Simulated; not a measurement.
Input:

Rh (bcc (W type), space group No. 229), a = b = c = 3.029 Å, α = β = γ = 90.00°; the cell used has 1 atom.

This is the PBEsol-relaxed structure.

**Question.** All from plane-wave PAW PBEsol, unless another level is named. Predict the bulk modulus (Birch–Murnaghan fit).

**Answer.** 269 GPa.

**Question.** Predict the elastic constants (relaxed ions, GPa).

**Answer.** C11 = 64.1, C12 = 372, C44 = 164.

Space group Im-3m (bcc (W type)). The start of the workflow was typed in or built on a structure type; the Crystallography Open Database copy checked does not list it. It is not the phase usual at ambient conditions (space group No. 225). The cell was relaxed with PBEsol under the symmetry of its start. At this level the phase is mechanically unstable. No spin polarisation was allowed. As this level gives no gap, shear constants depend on the k-mesh and smearing (Fermi–Dirac, 0.1 eV here). On the denser mesh and wider smearing of the elastic run this cell carries a stress of 0.5 GPa.

Potentials: the earlier of the program's two PAW sets. The files were generated under PBE; for other functionals the program regenerates the frozen cores, and for LDA and PBEsol the local potential too.
